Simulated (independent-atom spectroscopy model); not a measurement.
**Ion backscattering of Y₃Ga₉Cu₂**

Material: Y₃Ga₉Cu₂, density 6.817 g/cm³ (from a DFT-relaxed cell). Calculated for a thin film: kinematic factor at the mean atomic weight, Rutherford cross section in the laboratory frame with L'Ecuyer screening, area = atoms × cross section. Energy loss, isotope splitting and nuclear resonances are left out, resolution is ideal, and atoms about as light as the ion give no peak.

Conditions: 0.1 MeV ¹H ions, scattering angle 120°.

```tsv
energy (keV)	assignment	relative intensity	kinematic factor	cross section (b/sr)
95.4	Cu	19.5	0.9536	185
95.8	Ga	100.0	0.9576	211
96.7	Y	51.8	0.9666	327
```

Task: How do the shares of the listed intensity compare with the atomic fractions?

Result: Ga: 58.4 % of the intensity, 64.3 % of the atoms; Y: 30.2 % of the intensity, 21.4 % of the atoms; Cu: 11.4 % of the intensity, 14.3 % of the atoms. The Rutherford cross section grows roughly as Z².
